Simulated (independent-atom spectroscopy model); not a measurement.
Calculated: angle-resolved photoelectron peak ratio of a uniform film on a substrate, with effective attenuation lengths from TPP-2M inelastic mean free paths (nominal band gaps) corrected for elastic scattering by the single-scattering albedo, Dirac-Hartree-Slater cross sections, magic-angle geometry in the dipole approximation. Angles are from the surface normal. Film IrO₂ (11.62 g/cm³) on Al₂O₃ (3.95 g/cm³), photon energy 1253.6 eV, peaks Ir 4d5/2 (film) and Al 2s (substrate).

Attenuation lengths: 1.11 nm for the film peak in the film, 1.26 nm for the substrate peak in the film and 2.39 nm in the substrate.

Question: The model is R = R∞·[1 − exp(−d/(L_f cos θ))]/exp(−d/(L_s cos θ)), with L_f and L_s the lengths of the film and substrate peaks in the film, and R∞ = 4.026 the ratio of the two bulk signals. How thick is the film?

```csv
emission angle (°),film/substrate ratio
0,31.1
10,32.3
20,36.2
30,44.6
40,62.8
45,80.0
50,109
55,164
```

Answer: d = 2.7 nm. At normal emission 1 − exp(−d/L_f) = 0.913 and exp(−d/L_s) = 0.118, which gives R ≈ 31.1.
